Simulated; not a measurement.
Na₂NiO₂, a strained cell with displaced atoms

```
Ni Na O
1.0
     2.85444   -0.01371   -0.00577
     1.45187   -5.07656    0.00199
     0.01694    0.00797   -8.24277
Ni Na O
2 4 4
Direct
  0.17705 0.74642 0.99697
  0.81137 0.24185 0.49987
  0.42525 0.24969 0.15503
  0.61619 0.81772 0.65720
  0.12052 0.71252 0.35101
  0.78884 0.30180 0.81438
  0.50666 0.06314 0.39676
  0.58102 0.94151 0.91188
  0.29569 0.44703 0.57794
  0.67116 0.54012 0.08518
```

The numbers come from plane-wave PAW DFT: PBE, no spin polarisation, 420 eV, 7×4×3 (shifted by 0.5, 0.5, 0.5 steps) k points, fermi-dirac occupations (width 0.1 eV). Nothing was relaxed.

**Stress.** The pressure is 10.9 GPa (compression positive), so with the atoms held at these fractions the cell would first expand; the forces are large, so a full relaxation may end otherwise. The principal stresses 6.3, 11.0, 15.5 GPa differ, so its shape would change too.
**Band edges.** Within 0.7 eV of the edges, the states project mainly on Ni d (69 %) and O p (29 %) below the gap and on Ni d (52 %) and O p (38 %) above it.
**Formation energy.** -0.98 eV an atom against the elements' usual phases (free molecules for gases, crystals otherwise, with no correction for O₂ or N₂), so it is bound against them; other compounds may still compete. Relaxing would lower it.
**Electronic structure.** The gap on the k mesh is 0.65 eV; the mesh may miss the band edges, so the true gap of this level can be smaller.
**Contacts.** Ni–O at 1.68 Å: least valence density 1.31 e/Å³ and ELF 0.32 there. Na–O at 1.94 Å: least valence density 0.39 e/Å³ and ELF 0.05 there, a closed-shell (ionic or weak) contact. Na–Ni at 2.61 Å: least valence density 0.12 e/Å³ and ELF 0.04 there. These are pseudo-fields; inside the PAW spheres they differ from the all-electron ones.
**Forces.** The largest is on Ni2: 6.21 eV/Å, components (6.15, -0.27, 0.79). It makes 129° with the line to a nearest neighbour, O7 at 1.68 Å.

Origin: a strained cell with displaced atoms, so it need not be a known compound. Caveats: no spin polarisation, so a magnetic state may lie lower; an odd or shifted mesh can miss the band edges, so this level's true gap may be smaller; atoms or cell far from equilibrium.

Timing: the run behind this (10 atoms in its input) took 35 s (wall time) on 2 threads (processor not recorded). The program was a development build.
